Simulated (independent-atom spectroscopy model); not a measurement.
X-ray reflectivity of CaF₂ / Co / GaN

Model calculation of the specular X-ray reflectivity by Parratt recursion with Névot-Croce roughness and Henke factors; no beam divergence or background; θ is the grazing angle of incidence, not 2θ. Photon energy 8047.8 eV; layers from the top.

```tsv
layer	density (g/cm³)	thickness (nm)	roughness of its top (nm)
CaF₂	2.97	13.9	0.79
Co	8.52	12.1	1
GaN	6.15	substrate	0.44
```

| θ (°) | log₁₀ R |
| --- | --- |
| 0.09 | -0.01 |
| 0.13 | -0.02 |
| 0.17 | -0.03 |
| 0.21 | -0.05 |
| 0.25 | -0.08 |
| 0.29 | -0.19 |
| 0.33 | -0.52 |
| 0.37 | -0.57 |
| 0.41 | -0.64 |
| 0.45 | -1.03 |
| 0.49 | -1.84 |
| 0.53 | -3.27 |
| 0.57 | -3.55 |
| 0.61 | -2.50 |
| 0.65 | -2.12 |
| 0.69 | -2.13 |
| 0.73 | -2.47 |
| 0.77 | -3.26 |
| 0.81 | -4.92 |
| 0.85 | -4.36 |
| 0.89 | -4.85 |
| 0.93 | -3.50 |
| 0.97 | -3.15 |
| 1.01 | -3.20 |
| 1.05 | -3.60 |
| 1.09 | -4.72 |
| 1.13 | -4.77 |
| 1.17 | -4.50 |
| 1.21 | -5.53 |
| 1.25 | -4.71 |
| 1.29 | -4.13 |
| 1.33 | -4.08 |
| 1.37 | -4.43 |
| 1.41 | -5.30 |
| 1.45 | -5.10 |
| 1.49 | -4.88 |
| 1.53 | -5.31 |
| 1.57 | -6.36 |
| 1.61 | -5.12 |
| 1.65 | -4.90 |

The reflectivity stays below one half from 0.33° on. Away from its ends the grid shows 7 minima deeper than 0.02 in log₁₀ R, and log₁₀ R is -4.9 at 1.65°.
